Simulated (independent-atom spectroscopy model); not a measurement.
CsNd₂CuSe₄: electron backscattering and penetration

Material: CsNd₂CuSe₄, density 5.631 g/cm³ (from a DFT-relaxed cell). Monte Carlo simulation with 6000 electron tracks, free-atom Dirac elastic cross sections and the Joy-Luo stopping power; no straggling, secondaries or channelling.

Beam tilt 70° from the normal.

| beam (keV) | backscatter coefficient | mean exit energy / beam energy | depth holding 99 % of tracks (nm) | median deposition depth (nm) | radius holding 90 % of exits (nm) |
| --- | --- | --- | --- | --- | --- |
| 7 | 0.62 | 0.82 | 290 | 67 | 160 |
| 20 | 0.66 | 0.84 | 1500 | 380 | 850 |
| 25 | 0.64 | 0.84 | 2200 | 560 | 1200 |

Run: 1.3 s of CPU time on 1 thread of Intel(R) Xeon(R) Processor @ 2.60GHz (shared host), peak memory 0.87 GiB.
